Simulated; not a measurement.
Structure search for LiFeCl4

Theory: DFT PBE, scalar-relativistic, plane waves, PAW. Settings: cutoff 420 eV, Γ-centred meshes spaced at most about 0.3 Å⁻¹, and about 0.25 Å⁻¹ or finer for metals (2π included), Gaussian smearing. Spin is collinear in cells that carry moments; the others ran without spin or lost their moments.

The zero of energy is the elements' standard structures at the same level (Cl₂ as a molecule); no fitted shifts are applied.

Temperature and zero-point effects are left out. The comparison covers the computed candidates alone. Weakly bound directions are ill-defined at this level, which has no dispersion term (R3m at 27.6 Å³/atom, Cmmm at 23.2 Å³/atom, Cmmm at 35.7 Å³/atom, Cmmm at 40.0 Å³/atom), and this can change margins and order among such cells. Kohn–Sham gaps at this level usually fall short of measured ones. In such compounds of Fe a zero gap at this level may well be an artefact, since no Hubbard U is applied. In R3m at 24.7 Å³/atom an odd number of electrons in the primitive cell allows no gap without spin; a larger cell or a magnetic state could open one. The magnetic state reached may not be the lowest.

Invented guesses were relaxed alike, and ends that match in structure, energy and magnetic state were merged. ΔE counts from the first row. Coordination counts Cl atoms around Fe and Li (those within 1.25 times the shortest such distance or 1.15 times the sum of covalent radii, 1.27 where that leaves under three). The ends were matched against large subsets of the Crystallography Open Database and the Materials Project, so a missing match doesn't prove that a structure is unreported.

| # | reached from | type and space group | atoms | Å³/atom | coordination | ΔE (meV/atom) | gap on mesh (eV) | moments | in databases |
| --- | --- | --- | --- | --- | --- | --- | --- | --- | --- |
| 1 | random cell | R3m (No. 160) | 6 | 27.6 | Li 3, Fe 4 | 0 | 1.25 | parallel, 3.6 μB | no match |
| 2 | TiNbO4 type (Cmmm) | Cmmm (No. 65) | 6 | 23.2 | Li 4, Fe 6 | 42 | 0.19 | parallel, 3.8 μB | no match |
| 3 | random cell | Cmmm (No. 65) | 6 | 35.7 | Li 4, Fe 4 | 100 | 0.26 | parallel, 2.6 μB | no match |
| 4 | random cell | Cmmm (No. 65) | 6 | 40.0 | Li 4, Fe 4 | 105 | 0.22 | parallel, 2.6 μB | no match |
| 5 | random cell | R3m (No. 160) | 6 | 24.7 | Li 6, Fe 4 | 341 | 0.00 | none | no match |

The lowest: Space group R3m (No. 160), trigonal, a = 7.404 Å, c = 10.457 Å. Around Li lie 3 Cl at 2.46 Å; around Fe lie 4 Cl at 2.13–2.24 Å; Cl on a site of symmetry m is surrounded by 1 Fe at 2.24 Å and 1 Li at 2.46 Å; around Cl on a site of symmetry 3m lies 1 Fe at 2.13 Å. Its energy over the elements is −1.122 eV/atom. It lies below the elements, which doesn't yet make it stable against other compounds or structures. An observed structure of this formula, if there is one, may be missing.

```cif
data_structure
_symmetry_space_group_name_H-M 'P 1'
_symmetry_Int_Tables_number 1
_cell_length_a 5.5158
_cell_length_b 5.5158
_cell_length_c 5.5158
_cell_angle_alpha 84.317
_cell_angle_beta 84.317
_cell_angle_gamma 84.317
_cell_volume 165.49
loop_
_atom_site_label
_atom_site_type_symbol
_atom_site_fract_x
_atom_site_fract_y
_atom_site_fract_z
_atom_site_occupancy
Li1 Li 0.42363 0.42363 0.42363 1
Fe1 Fe 0.09831 0.09831 0.09831 1
Cl1 Cl 0.34635 0.86981 0.34635 1
Cl2 Cl 0.34635 0.34635 0.86981 1
Cl3 Cl 0.86981 0.34635 0.34635 1
Cl4 Cl 0.89425 0.89425 0.89425 1
```

The second: Space group Cmmm (No. 65), orthorhombic, a = 8.060 Å, b = 9.626 Å, c = 3.583 Å. Around Li lie 4 Cl at 2.44 Å; around Fe lie 6 Cl at 2.37–2.44 Å; around Cl on a site of symmetry 2mm lie 1 Fe at 2.37 Å and 2 Li at 2.44 Å; Cl on a site of symmetry m2m is surrounded by 2 Fe at 2.44 Å. Counting Cl atoms around Fe and Li, the first has Li 3, Fe 4 and the second has Li 4, Fe 6. Cells relaxed within their symmetry can be saddle points.

```cif
data_structure
_symmetry_space_group_name_H-M 'Cmmm'
_symmetry_Int_Tables_number 65
_cell_length_a 8.0600
_cell_length_b 9.6257
_cell_length_c 3.5829
_cell_angle_alpha 90.000
_cell_angle_beta 90.000
_cell_angle_gamma 90.000
_cell_volume 277.97
loop_
_atom_site_label
_atom_site_type_symbol
_atom_site_symmetry_multiplicity
_atom_site_Wyckoff_symbol
_atom_site_fract_x
_atom_site_fract_y
_atom_site_fract_z
_atom_site_occupancy
Li1 Li 2 c 0.50000 0.00000 0.50000 1
Fe1 Fe 2 a 0.00000 0.00000 0.00000 1
Cl1 Cl 4 g 0.29413 0.00000 0.00000 1
Cl2 Cl 4 j 0.50000 0.32832 0.50000 1
```

Some types were kept out of the candidates beforehand, so the set may lack a known form.
